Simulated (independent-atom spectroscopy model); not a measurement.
**X-ray reflectivity of Bi₂Se₃ / GaN**

Calculated: specular X-ray reflectivity by Parratt recursion with Névot-Croce roughness and Henke factors; no beam divergence or background; θ is the grazing angle of incidence, not 2θ. Photon energy 8047.8 eV; layers from the top.

```csv
layer,density (g/cm³),thickness (nm),roughness of its top (nm)
Bi₂Se₃,5.9,12.9,0.2
GaN,6.15,substrate,0.37
```

(θ (°), log₁₀ R): (0.100, -0.02), (0.150, -0.04), (0.200, -0.06), (0.250, -0.09), (0.300, -0.18), (0.350, -1.26), (0.400, -1.20), (0.450, -1.42), (0.500, -1.77), (0.550, -2.15), (0.600, -2.36), (0.650, -2.37), (0.700, -2.41), (0.750, -2.53), (0.800, -2.75), (0.850, -3.00), (0.900, -3.15), (0.950, -3.15), (1.000, -3.13), (1.050, -3.18), (1.100, -3.31), (1.150, -3.51), (1.200, -3.68), (1.250, -3.73), (1.300, -3.69), (1.350, -3.68), (1.400, -3.74), (1.450, -3.88), (1.500, -4.05), (1.550, -4.17), (1.600, -4.17), (1.650, -4.12), (1.700, -4.13), (1.750, -4.20), (1.800, -4.33), (1.850, -4.48), (1.900, -4.55), (1.950, -4.53), (2.000, -4.50), (2.050, -4.51), (2.100, -4.59), (2.150, -4.72), (2.200, -4.83), (2.250, -4.88), (2.300, -4.85), (2.350, -4.83), (2.400, -4.85), (2.450, -4.94), (2.500, -5.05), (2.550, -5.14), (2.600, -5.17), (2.650, -5.14), (2.700, -5.13), (2.750, -5.17), (2.800, -5.25), (2.850, -5.35), (2.900, -5.42), (2.950, -5.44), (3.000, -5.42), (3.050, -5.42)

The reflectivity stays below one half from 0.35° on. Away from its ends the grid shows 7 minima deeper than 0.02 in log₁₀ R, and log₁₀ R is -5.4 at 3.05°.
